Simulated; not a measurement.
Consider the following.

BN:
Space group P6₄22 (No. 181); a = b = 2.578 Å, c = 5.756 Å, α = β = 90.00°, γ = 120.00°

| atom | site | symmetry | x | y | z |
|---|---|---|---|---|---|
| B | 3d | 222 | 0.5000 | 0.0000 | 0.5000 |
| N | 3c | 222 | 0.5000 | 0.0000 | 0.0000 |

This is the LDA-relaxed structure.

Question: All from plane-wave PAW LDA, unless another level is named. What is the static dielectric constant ε0 (ions relaxed, cell fixed)?

Answer: 10.4 (xx = yy), 10.4 (zz).

Question: Predict the Born charges (a third of the trace).

Answer: B +2.09, N -2.09 e.

Question: Predict the electronic dielectric constant ε∞ (DFPT).

Answer: 6.12 (xx = yy), 6.25 (zz).

Space group P6_422. The start of the workflow was typed in or built on a structure type; neither database checked (COD, Materials Project) lists it. It is not the phase usual at ambient conditions (space group No. 186, 194, 216). Symmetry was held in the LDA relaxation; phonons on a q-mesh show no instability. The volume moved by -34 % from the start of the relaxation.

Potentials: the later of the program's two PAW sets.
